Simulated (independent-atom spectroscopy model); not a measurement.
## CaAs₄Rh₆: electron backscattering and penetration

Material: CaAs₄Rh₆, density 9.426 g/cm³ (from a cell in the Crystallography Open Database). Monte Carlo simulation with 6000 electron tracks, free-atom Dirac elastic cross sections and the Joy-Luo stopping power; no straggling, secondaries or channelling.

Beam tilt 45° from the normal.

| beam (keV) | backscatter coefficient | mean exit energy / beam energy | depth holding 99 % of tracks (nm) | median deposition depth (nm) | radius holding 90 % of exits (nm) |
| --- | --- | --- | --- | --- | --- |
| 5 | 0.45 | 0.74 | 110 | 27 | 60 |
| 15 | 0.46 | 0.76 | 580 | 160 | 340 |
| 50 | 0.46 | 0.77 | 4300 | 1200 | 2500 |

Run: 2.0 s of CPU time on 1 thread of Intel(R) Xeon(R) Processor @ 2.60GHz (shared host), peak memory 0.87 GiB.
